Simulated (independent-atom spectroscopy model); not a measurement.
**X-ray reflectivity of Hf / Si**

Model calculation of the specular X-ray reflectivity by Parratt recursion with Névot-Croce roughness and Henke factors; no beam divergence or background; θ is the grazing angle of incidence, not 2θ. Photon energy 6930.3 eV; layers from the top.

| layer | density (g/cm³) | thickness (nm) | roughness of its top (nm) |
| --- | --- | --- | --- |
| Hf | 12.8 | 4.94 | 0.77 |
| Si | 2.33 | substrate | 0.49 |

(θ (°), log₁₀ R): (0.100, -0.02), (0.150, -0.03), (0.200, -0.04), (0.250, -0.07), (0.300, -0.15), (0.350, -0.23), (0.400, -0.31), (0.450, -0.40), (0.500, -0.50), (0.550, -0.62), (0.600, -0.75), (0.650, -0.90), (0.700, -1.06), (0.750, -1.23), (0.800, -1.43), (0.850, -1.64), (0.900, -1.89), (0.950, -2.17), (1.000, -2.50), (1.050, -2.92), (1.100, -3.53), (1.150, -4.94), (1.200, -4.29), (1.250, -3.65), (1.300, -3.38), (1.350, -3.24), (1.400, -3.18), (1.450, -3.16), (1.500, -3.18), (1.550, -3.22), (1.600, -3.29), (1.650, -3.37), (1.700, -3.48), (1.750, -3.61), (1.800, -3.76), (1.850, -3.93), (1.900, -4.13), (1.950, -4.34), (2.000, -4.58), (2.050, -4.80), (2.100, -4.98), (2.150, -5.06), (2.200, -5.05), (2.250, -5.00), (2.300, -4.96), (2.350, -4.93), (2.400, -4.93), (2.450, -4.94), (2.500, -4.98), (2.550, -5.03)

The reflectivity stays below one half from 0.4° on. Away from its ends the grid shows 2 minima deeper than 0.02 in log₁₀ R, and log₁₀ R is -5.0 at 2.55°.
